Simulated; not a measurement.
CaGe2O5 in space group C2/c (No. 15; Pearson symbol mS32) under volume change, plane-wave PAW LDA, shape and atoms relaxed at each volume.

| V (Å³/atom) | E − E(relaxed) (meV/atom) | P (GPa) | gap on the k-mesh (eV) |
|---|---|---|---|
| 10.048 | 44.6 | 15.74 | 3.84 |
| 10.379 | 18.7 | 9.57 | 3.54 |
| 10.711 | 4.4 | 4.38 | 3.26 |
| 11.042 | 0.0 | -0.01 | 2.98 |
| 11.373 | 4.0 | -3.72 | 2.71 |
| 11.705 | 15.0 | -6.87 | 2.45 |
| 12.036 | 32.0 | -9.53 | 2.20 |

Question: What does a third-order Birch–Murnaghan fit give for V₀, B₀ and B′?

Answer: V₀ = 11.04 Å³/atom, B₀ = 134 GPa, B′ = 4.6.

Question: How does the gap respond to pressure near equilibrium?

Answer: dE_g/d ln V ≈ -9.1 eV, so dE_g/dP = −(dE_g/d ln V)/B₀ ≈ 67 meV/GPa (for the gap sampled on this mesh).

The workflow started from a Materials Project entry (that database holds measured and hypothetical structures alike); the Crystallography Open Database copy checked does not list it. COD files the formula under space group No. 1, 2, so this cell is another polymorph or a model. Whether it is the stable phase at ambient conditions was not checked. The cell was relaxed with LDA under the symmetry of its start; whether a distortion lowers the energy is not shown. Scalar-relativistic: spin–orbit coupling is off unless named, which matters more the heavier the elements.

Potentials: the later of the program's two PAW sets.
